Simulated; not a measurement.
CaC2:
```cif
data_C8Ca4
_chemical_formula_sum 'Ca4 C8'
_space_group_name_H-M_alt 'C2/c'
_space_group_IT_number 15
_space_group_name_Hall '-C 2yc'
_cell_length_a 6.59488
_cell_length_b 4.16615
_cell_length_c 7.33078
_cell_angle_alpha 90.000
_cell_angle_beta 106.701
_cell_angle_gamma 90.000
loop_
_atom_site_label
_atom_site_type_symbol
_atom_site_symmetry_multiplicity
_atom_site_Wyckoff_symbol
_atom_site_fract_x
_atom_site_fract_y
_atom_site_fract_z
_atom_site_occupancy
Ca1 Ca 4 e 0.00000 0.17722 0.25000 1
C1 C 8 f 0.28279 0.14028 0.05927 1
```
(The calculation used a cell of 6 atoms; values per cell refer to that cell.)

Relaxed at zero pressure with the unnamed program at the r²SCAN level (PAW).

The volume is lowered by 6 % and shape and atoms relax at that volume. What pressure results, and how do the axes share the change?

3.8 GPa; a -2.0 %, b -1.9 %, c -2.7 %; the energy rises by 11 meV/atom.

The gap sampled on the k-mesh is 2.31 eV before. And after?

2.05 eV.

Give the new structure.


Space group C2/c (No. 15); a = 6.460 Å, b = 4.086 Å, c = 7.131 Å, α = 90.00°, β = 105.52°, γ = 90.00°

```csv
atom,site,symmetry,x,y,z
Ca,4e,2,0.0000,0.1707,0.2500
C,8f,1,0.2880,0.1374,0.0581
```

The phase is kept; no other phase was compared at this pressure.

The workflow started from a Materials Project entry (that database holds measured and hypothetical structures alike); the Crystallography Open Database copy checked does not list it. COD files the formula under space group No. 2, so this cell is another polymorph or a model. Whether it is the stable phase at ambient conditions was not checked. The r²SCAN relaxation kept the symmetry of its start; whether a distortion lowers the energy is not shown.

Potentials: the later of the program's two PAW sets.
